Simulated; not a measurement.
ZrRu (rock salt, Fm-3m), PBEsol in a plane-wave PAW code, all energies at zero smearing, with the estimated change up to a 700 eV cutoff added, with one set of potentials and settings (totals compare only within such a set). Cell of 2 atoms (1 Ru, 1 Zr): -9945.016 eV.

| element | reference phase | E (eV/atom) |
|---|---|---|
| Ru | P6_3/mmc, 2 atoms in the cell | -5816.5470 |
| Zr | Cmmm, 3 atoms in the cell | -4128.6684 |

Formation energy per atom, worked out: (-9945.016 − 1×(-5816.5470) − 1×(-4128.6684))/2 = 0.100 eV/atom (10 kJ per mol of atoms), at 0 K, without zero-point energy or fitted corrections.

The start of the workflow was typed in or built on a structure type; neither database checked (COD, Materials Project) lists it. COD files the formula under space group No. 221, so this cell is another polymorph or a model. Its standing as an ambient phase is unchecked. The cell was relaxed with PBEsol under the symmetry of its start. At this level the phase is mechanically unstable. No spin polarisation was allowed. The references are the lowest solids computed at this level, not always the standard phases.

Potentials: the earlier of the program's two PAW sets. The files were generated under PBE; for other functionals the program regenerates the frozen cores, and for LDA and PBEsol the local potential too.
